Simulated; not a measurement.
TiAs4Ge2 as a free-standing sheet: computed properties

TiAs4Ge2:
```xyz
7
Lattice="3.7498 0.0000 0.0000 -1.8749 3.2475 0.0000 0.0000 0.0000 46.0000" Properties=species:S:1:pos:R:3 pbc="T T F"
As     0.0000     2.1650    18.0966
Ge     1.8749     1.0825    19.2078
As     1.8749     1.0825    21.5957
Ti     0.0000     0.0000    23.0000
As     0.0000     2.1650    24.4043
Ge     0.0000     2.1650    26.7922
As     1.8749     1.0825    27.9034
```
Free-standing layer in the xy plane with vacuum along z and no interaction between images.

Method: plane-wave PAW r²SCAN+D4. Lattice and atoms are relaxed at this level; other levels are named.

Structure:

| Property | Result |
|---|---|
| In-plane lattice | a = 3.750 Å |
| Distance between the outermost nuclei | 9.81 Å |

Electronic structure:

| Item | Result |
|---|---|
| Electronic character | metallic |
| Work function | 4.76 eV |
| Gap with spin–orbit coupling | none |

Charges:

| Item | Result |
|---|---|
| Bader charges | As -0.92 to -0.33, Ge +0.49, Ti +1.53 e |

Space group P-3m1 (MA2Z4 (octahedral core, outer Z over the far inner Z)-type). The layer was typed in or built on a layer type; whether it exists free-standing was not checked. The r²SCAN+D4 relaxation kept the symmetry of its start; whether a distortion lowers the energy is not shown. The run is not spin-polarised. Scalar-relativistic: spin–orbit coupling is off unless named, which matters more the heavier the elements.

Potentials: the later of the program's two PAW sets.
